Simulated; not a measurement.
Input file for the program:

Input:
```yaml
crystal:
  lattice:
    - [3.0161895363, 0.0, 0.0]
    - [-1.5080947682, 2.6120967611, 0.0]
    - [0.0, 0.0, 4.5961230268]
  atoms:
    - { symbol: Mo, position: [0.3333333333, 0.6666666667, 0.2490858079] }
    - { symbol: Mo, position: [0.6666666667, 0.3333333333, 0.7509141921] }
    - { symbol: C, position: [0.0, 0.0, 0.5] }
kpoints:
  mp_grid: { grid: [16, 16, 9] }
  band_path:
    path:
      - [[0.0, 0.0, 0.0], [0.5, 0.0, 0.0], [0.3333333333, 0.3333333333, 0.0], [0.0, 0.0, 0.0], [0.0, 0.0, 0.5], [0.5, 0.0, 0.5], [0.3333333333, 0.3333333333, 0.5], [0.0, 0.0, 0.5]]  # Γ-M-K-Γ-A-L-H-A
      - [[0.5, 0.0, 0.5], [0.5, 0.0, 0.0]]  # L-M
      - [[0.3333333333, 0.3333333333, 0.5], [0.3333333333, 0.3333333333, 0.0]]  # H-K
    npoints: 12
basis: { xc_grid: 2 }
hamiltonian:
  xc: lda
  pseudopotentials: { kind: paw }
scf:
  n_extra_bands: 8
  convergence: { dr2_threshold: 0.0000000001 }
  occupations: { method: gaussian, width: 0.05 }
checkpoint: { write: metal.run }
output:
  forces: true
  stress: true
  eigenvalues: true
  cutoff_correction: 700 eV
  dos:
    e_range: [-15.0, 12.0]
    de: 0.05
    nscf_kmesh: { grid: [24, 24, 14] }
    projected: { site_lists: { cell: [C, Mo] } }
```

Output (shortened):

```
Pseudopotential: Mo, paw, valence charge 14
Pseudopotential: C, paw, valence charge 4
Functional definition: SPW92
Crystal: 3 atoms, lattice volume = 36.211 Å³
Basis set: ecut = 420 eV, 711 PW (Γ), exchange–correlation on 48×48×64 points (8 copies of the dense FFT grid, shifted against one another)
Bands: 24, of which v1, the nominal top of the filled ones, is band 16 counted from 1 (15 counted from 0)
Symmetry: 12 space group operations
Space group: P-3m1 (ITA 164), of the structure as read, at distance tolerance 3.3e-5 Å
k-points: 234 of 2304
SCF iter   1: F=—  HF=-9929.089124 eV  |F-HF|=—  |Δ(HF+E_count)|=         —  Δρ=8.44e-3  dr2=1.61e-2  ethr=1.77e-3  ⟨swp⟩=5.5  Hψ=26463  notcnv=0  defer=28
preconditioner: auto → none
SCF iter   2: F=—  HF=-9929.087505 eV  |F-HF|=—  |Δ(HF+E_count)|=   1.62e-3  Δρ=5.21e-3  dr2=7.59e-3  ethr=5.04e-5  ⟨swp⟩=1.0  Hψ=7489  notcnv=0  defer=131
SCF iter   3: F=—  HF=-9929.086139 eV  |F-HF|=—  |Δ(HF+E_count)|=   1.37e-3  Δρ=6.34e-4  dr2=7.73e-5  ethr=2.37e-5  ⟨swp⟩=2.1  Hψ=6179  notcnv=0  defer=131
SCF iter   4: F=—  HF=-9929.086112 eV  |F-HF|=—  |Δ(HF+E_count)|=   2.67e-5  Δρ=1.58e-4  dr2=8.09e-6  ethr=2.41e-7  ⟨swp⟩=2.1  Hψ=8827  notcnv=0  defer=131
SCF iter   5: F=—  HF=-9929.086109 eV  |F-HF|=—  |Δ(HF+E_count)|=   3.35e-6  Δρ=1.82e-5  dr2=1.09e-7  ethr=2.53e-8  ⟨swp⟩=2.0  Hψ=8270  notcnv=0  defer=131
SCF iter   6: F=—  HF=-9929.086109 eV  |F-HF|=—  |Δ(HF+E_count)|=   7.92e-7  Δρ=6.93e-6  dr2=3.49e-8  ethr=3.40e-10  ⟨swp⟩=2.0  Hψ=7092  notcnv=0  defer=131
SCF iter   7: F=—  HF=-9929.086109 eV  |F-HF|=—  |Δ(HF+E_count)|=   7.83e-9  Δρ=3.03e-6  dr2=1.73e-9  ethr=1.09e-10  ⟨swp⟩=2.0  Hψ=6841  notcnv=0  defer=131
SCF iter   8: F=-9929.086109 eV  HF=-9929.086109 eV  |F-HF|=9.09e-12  |Δ(HF+E_count)|=  1.51e-10  Δρ=5.55e-7  dr2=4.54e-11  ethr=1.00e-12  ⟨swp⟩=7.0  Hψ=24287  notcnv=0
SCF 1 converged in 8 iterations: F = -9929.086109 eV  dr2 = 4.54e-11
NSCF: frozen V_eff on 111 k-points
NSCF: frozen V_eff on 776 k-points
SCF converged after 8 iterations
Free energy (F): -9929.086109 eV
Harris-Foulkes:  -9929.086109 eV  (|F-HF|=9.09e-12)
Internal energy: -9929.084213 eV  (E = F + TS)
E sigma→0 (E₀):  -9929.085161 eV
Entropy (-TS):   -0.001896 eV (-0.632 meV/atom)
Estimated correction to a cutoff of 700 eV: -0.004762 eV
Fermi energy:    20.395878 eV
--- Per-component energies (eV) ---
  E_band       = -96.833693
  E_kinetic    = 976.246929
  E_local      = -1698.318061  (includes V_loc(G=0)·N_el)
  E_nonlocal   = 322.473891
  E_hartree    = 561.931393
  E_xc         = -414.877384
  E_vxc        = -519.683423  (∫ρ·V_xc dr)
  E_paw        = -6269.937897  (= ΣΔE_a)
  E_vpaw       = -301.415941  (= ΣTr[D̂ρ^β])
  E_aug_tail   = 0.000028  (compensation charges beyond the density's cutoff)
  E_ewald      = -3407.611577
  E_core_change = 1.008465  (= ΣΔE_core)
  E_smearing   = -0.001896  (= −TS)
  E_closure    = 0.000000  (closes the sum)
  Σ components = -9929.086109   (vs F -9929.086109, Δ=0.00e0)
  [band-id]    e_kinetic+e_local+e_nonlocal+2·e_hartree+e_vxc+e_vpaw+e_augmentation_tail = -96.833789   (vs E_band -96.833693, Δ=-9.68e-5)
--- Forces (eV/Å), atoms counted from 1 ---
  atom   1  Mo     0.00000000     0.00000000    -0.00088389
  atom   2  Mo     0.00000000     0.00000000     0.00088389
  atom   3  C      0.00000000     0.00000000     0.00000000
  max |Σ_I F_I| component: 3.70e-17 eV/Å
--- Stress (GPa, compression-positive) ---
       -0.002575       0.000000       0.000000
        0.000000      -0.002575       0.000000
        0.000000       0.000000       0.007776
  P = ⅓ Tr σ = 0.0009 GPa (0.009 kbar)
--- Band table (eV; the first three rows and the last of 234) ---
  k-point 0: bands = ["-41.0314", "-40.8405", "-15.7226", "-14.9055", "-14.9055", "-14.7429", "-14.7429", "-14.5807", "7.3111", "12.9214", "15.2215", "15.2215", "17.9842", "18.9997", "19.0784", "19.0784", "19.3121", "19.3121", "20.9333", "20.9333", "22.4150", …
  k-point 1: bands = ["-41.0258", "-40.8463", "-15.6907", "-14.9006", "-14.9006", "-14.7478", "-14.7478", "-14.6170", "7.3613", "12.9010", "15.1791", "15.1791", "17.9386", "18.8749", "18.9363", "18.9363", "19.4648", "19.4648", "21.1192", "21.1192", "22.6531", …
  k-point 2: bands = ["-41.0095", "-40.8631", "-15.5982", "-14.8866", "-14.8866", "-14.7620", "-14.7620", "-14.7206", "7.4928", "12.8394", "15.0798", "15.0798", "17.8138", "18.6414", "18.6414", "18.6416", "19.9019", "19.9019", "21.4907", "21.4907", "23.1884", …
  k-point 233: bands = ["-40.8530", "-40.8502", "-15.5120", "-15.5024", "-15.3237", "-15.2271", "-14.7842", "-14.7723", "8.5857", "13.7981", "13.9225", "15.2061", "17.6536", "18.0929", "18.1881", "19.8429", "20.7491", "21.2537", "23.4872", "23.8099", …
```

Cost: very roughly 30 core-seconds on shared cores.

The workflow started from a Materials Project entry (that database holds measured and hypothetical structures alike); the Crystallography Open Database copy checked does not list it. COD files the formula under space group No. 60, so this cell is another polymorph or a model. Whether it is the stable phase at ambient conditions was not checked. Symmetry was held in the LDA relaxation; of distortions, only those at the zone centre were tested. The run is not spin-polarised. Scalar-relativistic: spin–orbit coupling is off unless named, which matters more the heavier the elements.

Potentials: the later of the program's two PAW sets.

The program is a plane-wave DFT code.
